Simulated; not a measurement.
**Ga2Pt, first-principles data**

Ga$_{2}$Pt (fluorite or antifluorite type, Fm-3m), a = 6.007 Å, b = 6.007 Å, c = 6.007 Å, α = 90.00°, β = 90.00°, γ = 90.00°; the cell used has 3 atoms.

Space group Fm-3m (No. 225), fluorite or antifluorite type; conventional cell a = b = c = 6.007 Å, α = β = γ = 90.00°.

Method: plane-wave PAW PBE. Geometry: relaxed at this level of theory. Other levels are named where they apply.

**Cell and energy**

Volume per atom: 18.07 Å³
Density: 10.25 g/cm³
Formation energy from the elements (no fitted shifts): -0.58 eV/atom

**Electronic structure**

* **Electronic character**: metallic (no gap)
* **Density of states at the Fermi level**: 0.42 states/eV per atom (mean over ±0.08 eV)

The workflow started from a Materials Project entry (that database holds measured and hypothetical structures alike); the Crystallography Open Database files this formula in space group No. 225, but the cells were not matched. Its standing as an ambient phase is unchecked. The PBE relaxation kept the symmetry of its start; whether a distortion lowers the energy is not shown. No spin polarisation was allowed. The references are the lowest solids computed at this level, not always the standard phases. Spin–orbit coupling is left out wherever it is not named.

Potentials: the earlier of the program's two PAW sets.
